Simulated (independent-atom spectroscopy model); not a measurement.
Calculated for a thin film: kinematic factor at the mean atomic weight, Rutherford cross section in the laboratory frame with L'Ecuyer screening, area = atoms × cross section. Energy loss, isotope splitting and nuclear resonances are left out, resolution is ideal, and atoms about as light as the ion give no peak. Conditions: 1.5 MeV ⁴He ions, scattering angle 150°.

Q: Which composition gives this spectrum?

```tsv
energy (keV)	relative intensity
577	7.8
1142	28.0
1265	32.4
1370	100.0
```

In this model the signal per atom, relative to the largest, is 0.0130 for the peak at 577, 0.140 for the peak at 1142, 0.324 for the peak at 1265, 1.00 for the peak at 1370.

A. Sr₂Ho₂MnO₆
B. Sr₂Ho₂MnO₁₂
C. Sr₂Ho₂MnO₈
D. SrHoMn₂O₆

A: D. Assignments: 577 O, 1142 Mn, 1265 Sr, 1370 Ho. Intensity over signal per atom gives O 7.8/0.0130 ≈ 600, Mn 28.0/0.140 ≈ 200, Sr 32.4/0.324 ≈ 100, Ho 100.0/1.00 ≈ 100, in the ratio 6 : 2 : 1 : 1.
